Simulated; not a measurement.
LuIr2 (cubic Laves (MgCu2 type)), relaxed with r²SCAN (plane waves, PAW): a = b = c = 7.4633 Å, α = β = γ = 90.00°.

```
Item            Value
--------------  -----
ΔH_f (eV/atom)  -0.88
```

### Question
The same phase is relaxed and computed with PBE in the same code. What are the cell and these values now?

### Answer
a = b = c = 7.5149 Å, α = β = γ = 90.00°.

- ΔH_f (eV/atom) = -0.79

Standing as an ambient phase not checked: LuIr2, cubic Laves (MgCu2 type). All cells were relaxed under the symmetry of their starts (and spin orders); stability against distortions was not tested throughout. Rows with no word on spin ran without spin polarisation. Scalar-relativistic: spin–orbit coupling is off unless named, which matters more the heavier the elements.

Potentials: the later of the program's two PAW sets.

The program is a plane-wave DFT code.

Formation energies count from the lowest solids of the elements computed at the same level, not from gases.
